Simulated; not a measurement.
Question: ScAs (rock salt, Fm-3m) is relaxed with r²SCAN in a plane-wave PAW code. What lattice parameters of the conventional cell result?

Answer: a = 5.475 Å.

Question: Is it a metal or does it have a gap at this level?

Answer: No gap at this level.

The workflow started from a Materials Project entry (that database holds measured and hypothetical structures alike); the Crystallography Open Database files this formula in space group No. 225, but the cells were not matched. Its standing as an ambient phase is unchecked. The r²SCAN relaxation kept the symmetry of its start; its stability against distortions is not shown here. No spin polarisation was allowed. Scalar-relativistic: spin–orbit coupling is off unless named, which matters more the heavier the elements.

Potentials: the later of the program's two PAW sets.
